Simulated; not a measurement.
SiO2:
```
SiO2
1.0
    2.61284     0.00000     0.00000
   -1.30642     2.26278     0.00000
    0.00000     0.00000     9.87882
Si O
2 4
Direct
  0.33333   0.66667   0.25000
  0.66667   0.33333   0.75000
  0.33333   0.66667   0.64016
  0.66667   0.33333   0.14016
  0.66667   0.33333   0.35984
  0.33333   0.66667   0.85984
```

Relaxed with PBE+D3(BJ).

Problem. Give the Bader charges and basin volumes of the independent atoms, the unnamed program at the PBE+D3(BJ) level (PAW).

Solution. 

```csv
atom,Bader charge (e),Bader volume (Å³)
Si1,+3.10,3.1
O3,-1.55,13.0
```

Space group P6_3/mmc. The cell is a constructed one: a structure type filled with these elements; the Crystallography Open Database files this formula in space group No. 194, but the cells were not matched. It is not the phase usual at ambient conditions (space group No. 92, 152, 154). The PBE+D3(BJ) relaxation kept the symmetry of its start. At this level the phase is dynamically unstable (imaginary phonons). The volume moved by 33 % from the start of the relaxation.

Potentials: the later of the program's two PAW sets.
